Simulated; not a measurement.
Input:

Interlayer sliding in a free bilayer taken from bulk CdI2 (CdI2 type): the upper half of the atoms below is shifted in the plane.

```
CELL_PARAMETERS angstrom
      4.24228     0.00000     0.00000
      2.12114     3.67393     0.00000
      0.00000     0.00000    25.28564
ATOMIC_POSITIONS crystal
  I  0.66667 0.66667 0.29568
  Cd 0.00000 0.00000 0.36448
  I  0.33333 0.33333 0.43304
  I  0.66667 0.66667 0.56696
  Cd 0.00000 0.00000 0.63552
  I  0.33333 0.33333 0.70432
```

In-plane vectors a = (4.242, 0.000) Å, b = (2.121, 3.674) Å, area 15.59 Å². The shift is s times the vector a + b (length 7.348 Å), so s = 1 restores the start. Atoms relax along the normal only. γ = [E(shift) − E(0)] / area.

Computed with PBE-D3(BJ) (plane waves to 420 eV, PAW, scalar-relativistic). k mesh 9×9×1 (Γ-centred), Fermi-Dirac smearing 0.05 eV. Energies are extrapolated to zero smearing. CdI2 was relaxed with its symmetry unable to fall. Spin-orbit coupling is left out, though I is heavy. The PAW data are the program's earlier set. The zero of γ is zero shift.

The scan covers s from 0.000 to 0.917 in 12 points.

Q: At which s is γ highest?

A: s = 0.667.

Q: Does γ have a local minimum between the ends of the line, and at which s?

A: s = 0.333.

Q: By how much does the gap between the layers widen from the lowest to the highest stacking on this line?

A: 0.7 Å.

Q: What is the highest γ among twelve even steps of s?

A: 77 mJ/m².

Q: What is γ at the local minimum s = 0.333?

A: 5 mJ/m².

(The slope of γ gives the shear force per area between the displaced halves; near zero shift its curvature is an elastic stiffness.)
